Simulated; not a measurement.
Data:

Si:
```
Si
1.0
    3.82521     0.00000     0.00000
   -1.91261     3.31273     0.00000
    0.00000     0.00000     6.32354
Si
4
Direct
  0.33333   0.66667   0.06298
  0.66667   0.33333   0.93702
  0.66667   0.33333   0.56298
  0.33333   0.66667   0.43702
```

This is the PBEsol-relaxed structure. Cartesian axes are those of the cell as given.

Q: All from PBEsol (plane waves, PAW), unless another level is named. Estimate the Debye temperature from the elastic constants.

A: 619 K.

Q: Predict the elastic constants (relaxed ions, GPa).

A: C11 = 186, C12 = 54.2, C13 = 38.9, C33 = 211, C44 = 47.1.

Space group P6_3/mmc. The first step of the workflow began from a Materials Project structure, measured or hypothetical; the Crystallography Open Database copy checked does not list it. It is not the phase usual at ambient conditions (space group No. 227). Symmetry was held in the PBEsol relaxation; its stability against distortions is not shown here.

Potentials: the earlier of the program's two PAW sets. The files were generated under PBE; for other functionals the program regenerates the frozen cores, and for LDA and PBEsol the local potential too.
